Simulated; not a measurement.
Computed properties of NbAu₂

```yaml
crystal:
  lattice:
    - [4.63000, 0.00000, 0.00000]
    - [-2.31500, 4.00970, 0.00000]
    - [0.00000, 0.00000, 2.73000]
  atoms:
    - { symbol: Nb, position: [0.00000, 0.00000, 0.00000] }
    - { symbol: Au, position: [0.33333, 0.66667, 0.50000] }
    - { symbol: Au, position: [0.66667, 0.33333, 0.50000] }
```

Atoms are numbered in the order listed.

The cell is COD entry 1510445, as deposited and not checked against the literature; nothing was relaxed.

Spin polarisation is left out, and whether a magnetic state lies lower isn't shown here.

Spin–orbit coupling is left out, though it moves levels of the heavy atoms by tenths of an eV or more.

Methods: DFT, PBEsol, all-electron LAPW, scalar-relativistic; DFT, PBEsol, PAW with the program's default frozen-core files, scalar-relativistic.

For LAPW: a Γ-centred 8×8×12 k mesh, Fermi–Dirac smearing of 0.03 eV, basis error target 0.5 meV/atom, no spin polarisation. PAW takes a cutoff of 420 eV at this cell (files made with PBE, cores remade for this functional). The runs share mesh, smearing and spin set-up. Values come from LAPW unless marked.

```yaml
Pressure_at_this_cell: -0.88 GPa
Band_gap: "none: with an odd electron count and no spin polarisation the bands can't all be full, a metal in this set-up (in compounds, spin order or a distortion in a larger cell can open a gap)"
Stress_xx_yy_zz_compression_positive: -1.00, -1.00, -0.64 GPa
Density_of_states_at_the_Fermi_level_0.2_eV_bin: 0.97 states/eV per cell
Löwdin_charges_with_0.49_e_of_the_cell_spilling_out_of_the_atomic_basis_so_their_sizes_and_signs_hang_on_that_basis: Nb1 -0.35, Au2 0.42 e
Bader_charges_from_the_PAW_run: Nb1 +1.14, Au2 -0.57 e
Volume_per_atom: 16.89 Å³
```

Of two timed runs behind this (inputs of 3 atoms), the shorter needed 16 s of wall time and the longer 66 s, on one thread of Intel Xeon 6975P-C (Granite Rapids). Launch command: `dft run input.yaml --threads 1 --pin off --max-ram 4096MiB --backend cpu --events-out ev --progress --plain --runs-dir out`. The hosts were shared with other jobs. The program was a development build.
